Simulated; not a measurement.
Cr (simple cubic, space group No. 221) under volume change, PBEsol (plane waves, PAW), scaled uniformly.

| V (Å³/atom) | E − E(relaxed) (meV/atom) | P (GPa) |
|---|---|---|
| 11.169 | ___ | ___ |
| 11.537 | 31.9 | 14.63 |
| 11.905 | 7.5 | 6.75 |
| 12.274 | 0.0 | 0.00 |
| 12.642 | 6.8 | -5.78 |
| 13.010 | 26.0 | -10.74 |
| 13.378 | ___ | ___ |

Q: Complete the blanks.

A: 
- 13.378, E − E(relaxed) (meV/atom): 55.7
- 13.378, P (GPa): -14.99
- 11.169, E − E(relaxed) (meV/atom): 75.8
- 11.169, P (GPa): 23.83

Q: What does a third-order Birch–Murnaghan fit give for V₀, B₀ and B′?

A: V₀ = 12.27 Å³/atom, B₀ = 208 GPa, B′ = 4.1.

Space group Pm-3m (simple cubic). A made-up cell: these elements were put on the sites of a structure type; neither database checked (COD, Materials Project) lists it. It is not the phase usual at ambient conditions (space group No. 229). Symmetry was held in the PBEsol relaxation. At this level the phase is mechanically unstable. The workflow began spin-polarised and lost its moments.

Potentials: the earlier of the program's two PAW sets. The files were generated under PBE; for other functionals the program regenerates the frozen cores, and for LDA and PBEsol the local potential too.
